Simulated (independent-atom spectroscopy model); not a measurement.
# Ion backscattering of Ce₄Mn₃Sb₈

Material: Ce₄Mn₃Sb₈, density 7.256 g/cm³ (from a DFT-relaxed cell). Simulated ion backscattering from a thin film (Rutherford cross sections with L'Ecuyer screening, mean atomic weights, no energy loss or resonances); ideal resolution, and atoms about as light as the ion give no peak.

Conditions: 2.3 MeV ⁴He ions, scattering angle 165°.

```csv
energy (keV),assignment,relative intensity,kinematic factor,cross section (b/sr)
1726,Mn,9.0,0.7505,0.625
2021,Sb,100.0,0.8787,2.61
2056,Ce,64.6,0.8937,3.37
```
